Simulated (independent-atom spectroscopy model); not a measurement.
## DyGeRh: ion backscattering

Material: DyGeRh, density 10.068 g/cm³ (from a DFT-relaxed cell). Simulated ion backscattering from a thin film (Rutherford cross sections with L'Ecuyer screening, mean atomic weights, no energy loss or resonances); ideal resolution, and atoms about as light as the ion give no peak.

Input settings:

```yaml
task: "rbs"
elements: ["Dy", "Ge", "Rh"]
counts: [1, 1, 1]
density: 10.068   # g/cm^3
ion: "He"
ion_energy: 2.0   # MeV
scattering_angle: 150   # deg
```

Conditions: 2 MeV ⁴He ions, scattering angle 150°.

| energy (keV) | assignment | relative intensity | kinematic factor | cross section (b/sr) |
| --- | --- | --- | --- | --- |
| 1628 | Ge | 23.6 | 0.8139 | 1.51 |
| 1730 | Rh | 46.7 | 0.8648 | 2.98 |
| 1824 | Dy | 100.0 | 0.9122 | 6.39 |

Q: How do the shares of the listed intensity compare with the atomic fractions?

A: Dy: 58.7 % of the intensity, 33.3 % of the atoms; Rh: 27.4 % of the intensity, 33.3 % of the atoms; Ge: 13.9 % of the intensity, 33.3 % of the atoms. The Rutherford cross section grows roughly as Z².
